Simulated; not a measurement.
Question: Al₂ZnSe₄ in space group I-4 (No. 82; Al on 2d, Al on 2b, Zn on 2a, Se on 8g) is relaxed with PBEsol in a plane-wave PAW code. What lattice parameters of the conventional cell result?

Answer: a = 5.516 Å, c = 10.827 Å.

Question: Give the free coordinates with the occupied sites.

Answer: In one choice of origin and axes:

```
atom  site  symmetry       x       y       z
----  ----  --------  ------  ------  ------
Al      2d      -4..  0.5000  0.0000  0.2500
Al      2b      -4..  0.0000  0.0000  0.5000
Zn      2a      -4..  0.0000  0.0000  0.0000
Se      8g         1  0.2337  0.2587  0.3664
```

Question: Is it a metal or does it have a gap at this level?

Answer: A gap of 2.20 eV, direct.

The first step of the workflow began from a Materials Project structure, measured or hypothetical; the Crystallography Open Database files this formula in space group No. 82, but the cells were not matched. Whether it is the stable phase at ambient conditions was not checked. The cell was relaxed with PBEsol under the symmetry of its start; its stability against distortions is not shown here. Spin–orbit coupling is left out wherever it is not named.

Potentials: the later of the program's two PAW sets.
